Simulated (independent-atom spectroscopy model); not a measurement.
## Electron backscattering and penetration of CaGd₂S₄

Material: CaGd₂S₄, density 5.337 g/cm³ (from a DFT-relaxed cell). Monte Carlo simulation with 6000 electron tracks, free-atom Dirac elastic cross sections and the Joy-Luo stopping power; no straggling, secondaries or channelling.

Beam tilt 60° from the normal.

| beam (keV) | backscatter coefficient | mean exit energy / beam energy | depth holding 99 % of tracks (nm) | median deposition depth (nm) | radius holding 90 % of exits (nm) |
| --- | --- | --- | --- | --- | --- |
| 2 | 0.51 | 0.73 | 47 | 10 | 28 |
| 7 | 0.53 | 0.78 | 300 | 74 | 180 |
| 10 | 0.55 | 0.78 | 510 | 130 | 300 |

Run: 0.55 s of CPU time on 1 thread of Intel(R) Xeon(R) Processor @ 2.60GHz (shared host), peak memory 0.87 GiB.
